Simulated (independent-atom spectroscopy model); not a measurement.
Angle-resolved photoemission from 2.4 nm Ni on MgO

Simulated: angle-resolved photoelectron peak ratio of a uniform film on a substrate, with effective attenuation lengths from TPP-2M inelastic mean free paths (nominal band gaps) corrected for elastic scattering by the single-scattering albedo, Dirac-Hartree-Slater cross sections, magic-angle geometry in the dipole approximation. Angles are from the surface normal. Film Ni (8.29 g/cm³) on MgO (3.58 g/cm³), photon energy 1253.6 eV, peaks Ni 2p3/2 (film) and O 1s (substrate).

Attenuation lengths: 0.596 nm for the film peak in the film, 0.946 nm for the substrate peak in the film and 1.59 nm in the substrate.

The ratio is R = R∞·[1 − exp(−d/(L_f cos θ))]/exp(−d/(L_s cos θ)), with L_f and L_s the first two lengths and R∞ = 2.839 the ratio of the bulk signals, which holds the third.

```
emission angle (°)  film/substrate ratio
                 0                  35.2
                10                  36.7
                20                  41.6
                30                  52.6
                40                  77.4
                45                   102
                50                   146
                55                   236
```
